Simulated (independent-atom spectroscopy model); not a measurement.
**Angle-resolved photoemission from 0.98 nm ZnSe on SiO₂**

Simulated: angle-resolved photoelectron peak ratio of a uniform film on a substrate, with effective attenuation lengths from TPP-2M inelastic mean free paths (nominal band gaps) corrected for elastic scattering by the single-scattering albedo, Dirac-Hartree-Slater cross sections, magic-angle geometry in the dipole approximation. Angles are from the surface normal. Film ZnSe (5.06 g/cm³) on SiO₂ (2.2 g/cm³), photon energy 1486.7 eV, peaks Zn 2p3/2 (film) and O 1s (substrate).

Attenuation lengths: 0.892 nm for the film peak in the film, 1.58 nm for the substrate peak in the film and 2.59 nm in the substrate.

The ratio is R = R∞·[1 − exp(−d/(L_f cos θ))]/exp(−d/(L_s cos θ)), with L_f and L_s the first two lengths and R∞ = 1.070 the ratio of the bulk signals, which holds the third.

| emission angle (°) | film/substrate ratio |
| --- | --- |
| 0 | 1.33 |
| 10 | 1.35 |
| 20 | 1.43 |
| 30 | 1.58 |
| 40 | 1.84 |
| 45 | 2.03 |
| 50 | 2.31 |
| 55 | 2.70 |
